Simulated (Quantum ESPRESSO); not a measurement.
## Electric field gradients in RbCaBr₃

```yaml
crystal:
  lattice:
    - [4.06004, -4.06189, 0.00000]
    - [4.06004, 4.06189, 0.00000]
    - [-0.00883, 0.00000, 5.74042]
  atoms:
    - { symbol: Rb, position: [0.99836, 0.99836, 0.99810] }
    - { symbol: Ca, position: [0.49515, 0.49515, 0.48301] }
    - { symbol: Br, position: [0.49560, 0.99846, 0.48582] }
    - { symbol: Br, position: [0.99846, 0.49560, 0.48582] }
    - { symbol: Br, position: [0.50770, 0.50770, 0.98396] }
```
The geometry is a computed Materials Project entry, not a measured one. It is RbCaBr3 in Cm; whether this form has been observed was not checked. Stability against distortions was not tested.

Principal values are ordered |Vxx| ≤ |Vyy| ≤ |Vzz|, η = (Vxx − Vyy)/Vzz, and C_Q = eQVzz/h is given by its size. Cores are frozen. Against all-electron runs on small test molecules, this scheme's |Vzz| missed by −5 % on Br. Static lattice: thermal averaging is not included.

Quadrupole moments taken as inputs (sizes, barn, from the tables of PySCF and pymatgen): ⁸⁵Rb 0.276, ⁴³Ca 0.0408, ⁷⁹Br 0.313.

Q: What do the calculations give at each independent site (field gradients by a PBE PAW density (pw.x of a modified build of Quantum ESPRESSO, JTH datasets) with the all-electron reconstruction of Petrilli and co-workers, 20 Ha, k-mesh 4×4×4 through Γ)?

A: 
| site | site symmetry | Vzz (a.u.) | η_Q | ∣C_Q∣ (MHz) |
|---|---|---|---|---|
| Rb (atom 1) | m | under 0.02 | – | under 1.3 (⁸⁵Rb) |
| Ca (atom 2) | m | under 0.02 | – | under 0.19 (⁴³Ca) |
| Br1 (atoms 3, 4) | 1 | 0.945 | 0.01 | 69.5 (⁷⁹Br) |
| Br2 (atom 5) | m | 0.945 | 0.01 | 69.5 (⁷⁹Br) |
